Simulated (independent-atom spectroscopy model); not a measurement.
Model calculation of the refractive index n = 1 − δ + i β from Henke atomic scattering factors, independent atoms; the tables cover 30 eV to 30 keV.

The intended calculation: Ba₂NdNbCu₂O₈, density 6.522 g/cm³, photon energy 1486.7 eV.

**Question.** This was typed. What does the program do?

```yaml
formula: Ba2NdNbCu2O8
density: 6.522   # g/cm3
photon_energy: 45000   # eV
```

**Answer.** It refuses the input: photon energy outside the tables. The typed 45000 eV is above 30 keV. The sound input gives δ = 4.611e-04 and β = 1.700e-04.
